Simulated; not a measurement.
An input:

Input:
```yaml
crystal:
  lattice:
    - [2.2716021899, 1.3115101358, 3.9600837873]
    - [-2.2716021899, 1.3115101358, 3.9600837873]
    - [0.0, -2.6230202717, 3.9600837873]
  atoms:
    - { symbol: Bi, position: [0.237, 0.237, 0.237] }
    - { symbol: Bi, position: [0.763, 0.763, 0.763] }
kpoints:
  mp_grid: { grid: [9, 9, 9] }
basis: { xc_grid: 2 }
hamiltonian:
  xc: lda
  pseudopotentials: { paw: { folder: ./paw }, kind: paw }
scf:
  occupations: { method: gaussian, width: 0.1 }
relax:
  f_tol: 0.02
  max_steps: 150
  cell: {}
output: { eigenvalues: true }
```

Q: How many symmetry operations and irreducible k-points will the run report?

A: 12 operations, 85 of 729 k-points.

Q: With a cutoff of 420 eV, how many plane waves at Γ?

A: 1381.

It took about 40 core-seconds (a rough figure) on shared server cores.

Space group R-3m (A7 (α-As type)). The cell was relaxed with LDA under the symmetry of its start. Spin–orbit coupling is left out wherever it is not named.

Potentials: the earlier of the program's two PAW sets. The files were generated under PBE; for other functionals the program regenerates the frozen cores, and for LDA and PBEsol the local potential too.

The program is a plane-wave DFT code.
